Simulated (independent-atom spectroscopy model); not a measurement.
X-ray reflectivity of Cr / SnO₂ / SiC

Model calculation of the specular X-ray reflectivity by Parratt recursion with Névot-Croce roughness and Henke factors; no beam divergence or background; θ is the grazing angle of incidence, not 2θ. Photon energy 17479.3 eV; layers from the top.

```csv
layer,density (g/cm³),thickness (nm),roughness of its top (nm)
Cr,6.89,2.5,0.55
SnO₂,6.14,7.44,0.5
SiC,3.21,substrate,0.61
```

(θ (°), log₁₀ R): (0.100, -0.02), (0.150, -0.27), (0.200, -0.99), (0.250, -2.05), (0.300, -1.99), (0.350, -2.16), (0.400, -2.69), (0.450, -3.15), (0.500, -3.09), (0.550, -3.26), (0.600, -3.78), (0.650, -4.30), (0.700, -4.20), (0.750, -4.36), (0.800, -4.94), (0.850, -5.34), (0.900, -5.09), (0.950, -5.23), (1.000, -5.67), (1.050, -5.83), (1.100, -5.73), (1.150, -5.88), (1.200, -6.25), (1.250, -6.55), (1.300, -6.61), (1.350, -6.80), (1.400, -7.21), (1.450, -7.69), (1.500, -7.89), (1.550, -8.11), (1.600, -8.62)

The reflectivity stays below one half from 0.2° on. Away from its ends the grid shows 5 minima deeper than 0.02 in log₁₀ R, and log₁₀ R is -8.6 at 1.6°.
